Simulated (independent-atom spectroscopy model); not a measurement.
# VSi₂: electron backscattering and penetration

Material: VSi₂, density 4.623 g/cm³ (from a cell in the Crystallography Open Database). Simulated by single-scattering Monte Carlo in a thick homogeneous target (6000 tracks per energy, so values carry statistical noise): Dirac partial-wave elastic cross sections of free atoms and continuous slowing down by the Joy-Luo formula, without straggling or secondary electrons. Tracks are followed down to 3 % of the beam energy or 100 eV, whichever is larger.

Beam tilt 45° from the normal.

| beam (keV) | backscatter coefficient | mean exit energy / beam energy | depth holding 99 % of tracks (nm) | median deposition depth (nm) | radius holding 90 % of exits (nm) |
| --- | --- | --- | --- | --- | --- |
| 5 | 0.33 | 0.69 | 180 | 52 | 110 |
| 7 | 0.33 | 0.69 | 300 | 91 | 200 |
| 25 | 0.33 | 0.69 | 2600 | 790 | 1800 |

Run: 1.4 s of CPU time on 1 thread of Intel(R) Xeon(R) Processor @ 2.60GHz (shared host), peak memory 0.87 GiB.
